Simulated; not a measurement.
Data:

hypothetical Zn2BiN3 (space group Cmc2_1)

```
Zn2BiN3
1.0
    5.08390    -2.90993     0.00000
    5.08390     2.90993     0.00000
    0.00000     0.00000     5.51027
Zn Bi N
4 2 6
Direct
  0.65990   0.99267   0.70446
  0.34010   0.00733   0.20446
  0.00733   0.34010   0.70446
  0.99267   0.65990   0.20446
  0.68743   0.31257   0.19579
  0.31257   0.68743   0.69579
  0.67010   0.98214   0.07123
  0.32990   0.01786   0.57123
  0.01786   0.32990   0.07123
  0.98214   0.67010   0.57123
  0.67567   0.32433   0.59254
  0.32433   0.67567   0.09254
```

The atoms are displaced by Q × the pattern below (from a DFPT mode at Γ, largest move 1; Q in Å), at fixed cell.

```
atom       x       y       z
----  ------  ------  ------
Zn1   -0.294   0.114   0.949
Zn2   -0.294   0.114  -0.949
Zn3   -0.294  -0.114  -0.949
Zn4   -0.294  -0.114   0.949
Bi5    0.190   0.000   0.000
Bi6    0.190   0.000   0.000
N7     0.070  -0.164   0.488
N8     0.070  -0.164  -0.488
N9     0.070   0.164  -0.488
N10    0.070   0.164   0.488
N11   -0.228   0.000   0.000
N12   -0.228   0.000   0.000
```

Level of theory: PBEsol (plane waves to 420 eV, PAW, scalar-relativistic). k mesh 5×5×5 (Γ-centred), Fermi-Dirac smearing 0.05 eV. The energy includes the smearing's −TS. With partly filled bands, energies and forces of such displacements shift with the k mesh and the smearing. At this level Zn2BiN3 has a gap of only about 0.03 eV, less than the smearing width, so its band edges are partly filled. Spin-orbit coupling is left out, though Bi is heavy. Zn2BiN3 was placed on the given prototype; in this space group it isn't among the measured cells at hand, so it is a hypothetical phase, unless it forms under other conditions. Zn2BiN3 was relaxed with its symmetry unable to fall. ΔE is measured from the undisplaced structure.

The scan covers Q from -0.100 to 0.100 Å in 13 points.

Task: Is the energy the same for equal positive and negative displacements?

Result: Even: the same for both signs.

Task: Which space group does the distorted structure have?

Result: Cc (No. 9), lowered from Cmc2_1.

Task: Is this a single well or a double well?

Result: A single well with its minimum at or next to zero displacement.

Task: What is the energy change at Q = 0.100 Å?

Result: 114 meV/cell.

Task: What harmonic wavenumber does the curvature at Q = 0 give?

Result: 145 cm⁻¹.

(For displaced atoms, the force is minus the slope of the energy, and its curvature is a force constant, which sets phonon frequencies.)
